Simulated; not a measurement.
In DFT-r²SCAN+D4 with PAW potentials, WS2 in the monoclinic phase (C2/m; S on 4i, S on 4i, W on 4i) relaxes to a = 12.877 Å, b = 3.245 Å, c = 5.712 Å, β = 112.0°. S on 4i has 3 nearest neighbours from 2.45 Å (trigonal pyramidal); S on 4i has 3 nearest neighbours from 2.39 Å (trigonal pyramidal). Its formation energy from the elements is -0.75 eV/atom, with no fitted shifts.

Electronic character: metallic (no gap). The magnetic state found is non-magnetic (starting moments vanished).

The start of the workflow was typed in or built on a structure type; neither database checked (COD, Materials Project) lists it. It is not the phase usual at ambient conditions (space group No. 194). The r²SCAN+D4 relaxation kept the symmetry of its start; its stability against distortions is not shown here. The workflow began spin-polarised and lost its moments. The references are the lowest solids computed at this level, not always the standard phases. Scalar-relativistic: spin–orbit coupling is off unless named, which matters more the heavier the elements.

Potentials: the later of the program's two PAW sets.
